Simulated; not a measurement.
Input file for the program:

Input:
```yaml
crystal:
  lattice:
    - [3.9797545999, 0.0, 0.0]
    - [0.0, 3.9797545999, 0.0]
    - [0.0, 0.0, 3.9797545999]
  atoms:
    - { symbol: Tl, position: [0.0, 0.0, 0.0] }
    - { symbol: Br, position: [0.5, 0.5, 0.5] }
kpoints:
  mp_grid: { grid: [7, 7, 7] }
  band_path:
    path:
      - [[0.0, 0.0, 0.0], [0.0, 0.5, 0.0], [0.5, 0.5, 0.0], [0.0, 0.0, 0.0], [0.5, 0.5, 0.5], [0.0, 0.5, 0.0]]  # Γ-X-M-Γ-R-X
      - [[0.5, 0.5, 0.5], [0.5, 0.5, 0.0]]  # R-M
      - [VBM, CBM]
    npoints: 18
basis: { xc_grid: 2 }
hamiltonian:
  xc: pbe
  dispersion: d3bj
  pseudopotentials: { kind: paw }
scf:
  n_extra_bands: 8
  convergence: { dr2_threshold: 0.0000000001 }
  occupations: { method: fixed }
checkpoint: { write: static.run }
output:
  forces: true
  stress: true
  eigenvalues: true
  cutoff_correction: 700 eV
  dos:
    e_range: [-15.0, 12.0]
    de: 0.05
    nscf_kmesh: { grid: [11, 11, 11] }
    projected: { site_lists: { cell: [Br, Tl] } }
```

Output (shortened):

```
Pseudopotential: Tl, paw, valence charge 13
Pseudopotential: Br, paw, valence charge 7
Functional definition: PBE
Crystal: 2 atoms, lattice volume = 63.033 Å³
Basis set: ecut = 420 eV, 1237 PW (Γ), exchange–correlation on 54×54×54 points (8 copies of the dense FFT grid, shifted against one another)
Bands: 18, of which v1, the nominal top of the filled ones, is band 10 counted from 1 (9 counted from 0)
Symmetry: 48 space group operations
Space group: Pm-3m (ITA 221), of the structure as read, at distance tolerance 4.0e-5 Å
k-points: 20 of 343
SCF iter   1: F=—  HF=-14229.542560 eV  |F-HF|=—  |Δ(HF+E_count)|=         —  Δρ=4.41e-4  dr2=1.60e-4  ethr=1.77e-3  ⟨swp⟩=5.2  Hψ=1544  notcnv=0  defer=114
preconditioner: auto → Resta (q_TF=auto, 2.253 Å⁻¹)
SCF iter   2: F=—  HF=-14229.542260 eV  |F-HF|=—  |Δ(HF+E_count)|=   3.00e-4  Δρ=5.97e-4  dr2=4.84e-4  ethr=8.00e-7  ⟨swp⟩=3.1  Hψ=950  notcnv=0  defer=117
SCF iter   3: F=—  HF=-14229.542195 eV  |F-HF|=—  |Δ(HF+E_count)|=   6.49e-5  Δρ=4.29e-4  dr2=2.52e-4  ethr=8.00e-7  ⟨swp⟩=1.0  Hψ=300  notcnv=0  defer=113
SCF iter   4: F=—  HF=-14229.542142 eV  |F-HF|=—  |Δ(HF+E_count)|=   5.31e-5  Δρ=3.30e-4  dr2=1.39e-4  ethr=8.00e-7  ⟨swp⟩=1.0  Hψ=300  notcnv=0  defer=89
SCF iter   5: F=—  HF=-14229.542136 eV  |F-HF|=—  |Δ(HF+E_count)|=   5.89e-6  Δρ=1.32e-4  dr2=7.44e-6  ethr=6.95e-7  ⟨swp⟩=2.0  Hψ=500  notcnv=0  defer=82
SCF iter   6: F=—  HF=-14229.542158 eV  |F-HF|=—  |Δ(HF+E_count)|=   2.20e-5  Δρ=1.26e-4  dr2=1.81e-5  ethr=3.72e-8  ⟨swp⟩=2.0  Hψ=500  notcnv=0  defer=65
SCF iter   7: F=—  HF=-14229.542155 eV  |F-HF|=—  |Δ(HF+E_count)|=   3.22e-6  Δρ=7.03e-5  dr2=6.45e-6  ethr=3.72e-8  ⟨swp⟩=1.8  Hψ=388  notcnv=0  defer=60
SCF iter   8: F=—  HF=-14229.542149 eV  |F-HF|=—  |Δ(HF+E_count)|=   5.66e-6  Δρ=2.75e-5  dr2=1.01e-6  ethr=3.23e-8  ⟨swp⟩=1.4  Hψ=327  notcnv=0  defer=60
SCF iter  11: F=-14229.542149 eV  HF=-14229.542149 eV  |F-HF|=5.46e-12  |Δ(HF+E_count)|=  2.02e-10  Δρ=1.06e-7  dr2=5.56e-12  ethr=1.00e-12  ⟨swp⟩=11.8  Hψ=2040  notcnv=0
SCF 1 converged in 11 iterations: F = -14229.542149 eV  dr2 = 5.56e-12
NSCF: frozen V_eff on 20 k-points
NSCF: frozen V_eff on 20 k-points
NSCF: frozen V_eff on 20 k-points
NSCF: frozen V_eff on 11 k-points
NSCF: frozen V_eff on 8 k-points
NSCF: frozen V_eff on 20 k-points
NSCF: frozen V_eff on 2 k-points
NSCF: frozen V_eff on 7 k-points
NSCF: frozen V_eff on 5 k-points
NSCF: frozen V_eff on 5 k-points
NSCF: frozen V_eff on 129 k-points
NSCF: frozen V_eff on 56 k-points
SCF converged after 11 iterations
Free energy (F): -14229.542149 eV
Harris-Foulkes:  -14229.542149 eV  (|F-HF|=5.46e-12)
Internal energy: -14229.542149 eV  (E = F + TS)
E sigma→0 (E₀):  -14229.542149 eV
Estimated correction to a cutoff of 700 eV: -0.002037 eV
Fermi energy:    4.994252 eV
--- Per-component energies (eV) ---
  E_band       = -41.521440
  E_kinetic    = 464.730704
  E_local      = -1221.435264  (includes V_loc(G=0)·N_el)
  E_nonlocal   = 388.124281
  E_hartree    = 426.775644
  E_xc         = -495.611656
  E_vxc        = -245.783894  (∫ρ·V_xc dr)
  E_paw        = -12408.541768  (= ΣΔE_a)
  E_vpaw       = -280.708566  (= ΣTr[D̂ρ^β])
  E_aug_tail   = 0.000033  (compensation charges beyond the density's cutoff)
  E_ewald      = -1383.035905
  E_disp       = -0.548218  (pairwise vdW)
  E_smearing   =  0.000000  (= −TS)
  E_closure    =  0.000000  (closes the sum)
  Σ components = -14229.542149   (vs F -14229.542149, Δ=0.00e0)
  [band-id]    e_kinetic+e_local+e_nonlocal+2·e_hartree+e_vxc+e_vpaw+e_augmentation_tail = -41.521416   (vs E_band -41.521440, Δ=2.35e-5)
--- Forces (eV/Å), atoms counted from 1 ---
  atom   1  Tl     0.00000000     0.00000000     0.00000000
  atom   2  Br     0.00000000     0.00000000     0.00000000
  max |Σ_I F_I| component: 0.0 eV/Å
--- Stress (GPa, compression-positive) ---
        0.000464       0.000000       0.000000
        0.000000       0.000464       0.000000
        0.000000       0.000000       0.000464
  P = ⅓ Tr σ = 0.0005 GPa (0.005 kbar)
--- Band table (eV; the first three rows and the last of 20) ---
  k-point 0: bands = ["-8.5844", "-4.9565", "-4.9565", "-4.7801", "-4.7801", "-4.7801", "0.5123", "3.8482", "3.8482", "3.8482", "12.1645", "12.1645", "12.3842", "12.3842", "12.3842", "16.3278", "18.6170", "18.6170"]
  k-point 1: bands = ["-8.5422", "-4.9546", "-4.9317", "-4.7917", "-4.7917", "-4.7791", "0.3382", "3.9341", "3.9341", "3.9632", "10.6829", "12.1031", "12.1031", "12.2911", "13.4213", "17.4171", "18.3180", "18.3180"]
  k-point 2: bands = ["-8.4435", "-4.9502", "-4.8772", "-4.8172", "-4.8172", "-4.7768", "-0.0429", "4.1399", "4.1399", "4.3637", "8.7757", "11.4810", "11.4810", "12.6462", "15.2482", "16.8388", "18.4990", "18.4990"]
  k-point 19: bands = ["-8.0757", "-4.9068", "-4.9068", "-4.8861", "-4.7371", "-4.7371", "2.1162", "3.1826", "3.2095", "3.2095", "7.5381", "7.5381", "8.0536", "17.0191", "17.5144", "17.5144", "21.5612", "21.9769"]
```

Cost: about 13 core-seconds (a rough figure) on shared cores.

The PBE+D3(BJ) relaxation kept the symmetry of its start; phonons on a q-mesh show no instability. Spin–orbit coupling is left out wherever it is not named.

Potentials: the later of the program's two PAW sets.

The program is a plane-wave DFT code.
